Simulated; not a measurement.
**CeSi2: relaxation**

Launch command:

```bash
dft run input.yaml --threads 2 --pin off --max-ram 3584MiB --backend cpu --events-out ev --progress --plain --runs-dir out
```

Input:

```yaml
crystal:
  lattice:
    - [3.98808, 0.0, 0.0]
    - [-1.99404, 3.453781, 0.0]
    - [0.0, 0.0, 5.386498]
  atoms:
    - { symbol: Ce, position: [0.0, 0.0, 0.0] }
    - { symbol: Si, position: [0.3333, 0.6667, 0.4] }
    - { symbol: Si, position: [0.6667, 0.3333, 0.6] }
kpoints:
  mp_grid: { grid: [7, 7, 5], shift: [0, 0, 0] }
magnetization:
  spin_polarized: false
scf:
  occupations: { method: fermi_dirac }
  lower_state_search: "off"
hamiltonian:
  pseudopotentials: { kind: paw }
  xc: r2scan
basis:
  ecutwfc: 500
  fft_grid_basis: typed
relax:
  max_steps: 80
  cell: { p_target: 0.0 }
  f_tol: 0.03
output:
  forces: true
  stress: true
  eigenvalues: true
  bader: true
  populations: true
  elf: true
  write_potential: true
  volumetric_format: npy
  dos:
    e_range: [-12, 8]
    de: 0.05
    projected: { site_lists: { Ce: [Ce], Si: [Si] } }
  write_density: true
checkpoint:
  read: saved_state
```

Origin of the cell: a known structure type with other elements, at an estimated volume, so it need not be a known compound.

The smearing width isn't typed, so it takes its default of 0.1 eV.

The saved state is a converged single point of the same cell.

Steps («new basis» is an SCF on plane waves selected anew at the same cell):

```
step  ΔF (meV/atom)  max force component (eV/Å)  P (GPa)  volume (Å³)  SCF iterations   step was
   1            0.0                       1.264    -9.00        74.19              16   accepted
   2         -170.2                       0.860    -6.35        68.83               9   accepted
   3         -292.3                       0.557    -3.73        64.90               9   accepted
   4         -389.5                       0.454    -2.72        62.76               9   accepted
   5         -462.4                       0.208    -3.84        62.27              10   accepted
   6         -484.6                       0.044     0.92        58.49               9   accepted
   7         -488.0                       0.004     0.11        59.14               7   accepted
   8         -488.0                       0.000     0.00        59.21               5   accepted
   9         -487.7                       0.000    -0.01        59.21               7  new basis
```

Step 1, with forces in eV/Å:

```xyz
3
Lattice="3.988 0.000 0.000 -1.994 3.454 0.000 0.000 0.000 5.386" Properties=species:S:1:pos:R:3:forces:R:3 pbc="T T T" step=1
Ce    0.000    0.000    0.000    0.000    0.000    0.000
Si    0.000    2.303    2.155    0.001   -0.001    1.264
Si    1.994    1.151    3.232   -0.001    0.001   -1.264
```

Step 2, with forces in eV/Å:

```xyz
3
Lattice="3.938 0.000 0.000 -1.969 3.411 0.000 0.000 0.000 5.124" Properties=species:S:1:pos:R:3:forces:R:3 pbc="T T T" step=2
Ce    0.000    0.000    0.000    0.000    0.000    0.000
Si    0.000    2.274    2.125    0.001    0.000    0.860
Si    1.969    1.137    2.999   -0.001    0.000   -0.860
```

Step 3, with forces in eV/Å:

```xyz
3
Lattice="3.926 0.000 0.000 -1.963 3.400 0.000 0.000 0.000 4.861" Properties=species:S:1:pos:R:3:forces:R:3 pbc="T T T" step=3
Ce    0.000    0.000    0.000    0.000    0.000    0.000
Si    0.000    2.267    2.088    0.000    0.000    0.557
Si    1.963    1.133    2.774    0.000    0.000   -0.557
```

Step 4, with forces in eV/Å:

```xyz
3
Lattice="3.972 0.000 0.000 -1.986 3.440 0.000 0.000 0.000 4.592" Properties=species:S:1:pos:R:3:forces:R:3 pbc="T T T" step=4
Ce    0.000    0.000    0.000    0.000    0.000    0.000
Si    0.000    2.293    2.035    0.000    0.000    0.454
Si    1.986    1.147    2.557    0.000    0.000   -0.454
```

Step 5, with forces in eV/Å:

```xyz
3
Lattice="4.078 0.001 -0.003 -2.039 3.532 0.003 -0.004 0.002 4.323" Properties=species:S:1:pos:R:3:forces:R:3 pbc="T T T" step=5
Ce    0.000    0.000    0.000    0.000    0.000    0.000
Si   -0.002    2.356    2.036    0.009   -0.005    0.208
Si    2.038    1.179    2.287   -0.009    0.005   -0.208
```

Step 6, with forces in eV/Å:

```xyz
3
Lattice="4.074 0.001 0.001 -2.037 3.529 -0.001 0.002 -0.001 4.068" Properties=species:S:1:pos:R:3:forces:R:3 pbc="T T T" step=6
Ce    0.000    0.000    0.000    0.000    0.000    0.000
Si    0.001    2.352    2.014   -0.001    0.001    0.044
Si    2.038    1.176    2.054    0.001   -0.001   -0.044
```

Step 7, with forces in eV/Å:

```xyz
3
Lattice="4.057 0.000 0.000 -2.029 3.514 0.000 0.000 0.000 4.148" Properties=species:S:1:pos:R:3:forces:R:3 pbc="T T T" step=7
Ce    0.000    0.000    0.000    0.000    0.000    0.000
Si    0.000    2.343    2.072    0.000    0.000    0.004
Si    2.029    1.171    2.076    0.000    0.000   -0.004
```

Step 9, with forces in eV/Å:

```xyz
3
Lattice="4.059 0.000 0.000 -2.029 3.515 0.000 0.000 0.000 4.150" Properties=species:S:1:pos:R:3:forces:R:3 pbc="T T T" step=9
Ce    0.000    0.000    0.000    0.000    0.000    0.000
Si    0.000    2.343    2.075    0.000    0.000    0.000
Si    2.029    1.172    2.075    0.000    0.000    0.000
```

* Free energy lowered by: 487.7 meV/atom
* Volume change: -20.20 %
* Final pressure: -0.01 GPa
* Relaxation steps listed: 9
* Gap on the mesh: none (metal)

Caveats: f shells without a U or exact exchange are poorly placed; no spin polarisation, so a magnetic state may lie lower; no spin-orbit coupling, though heavy elements are present; the k mesh is coarse if the cell is a metal; the relaxation held the start's symmetry, so the end may be a saddle point.

Time: 110 s on 2 threads of Arm Neoverse V2 (shared host), peak memory 0.59 GiB, from a saved density.
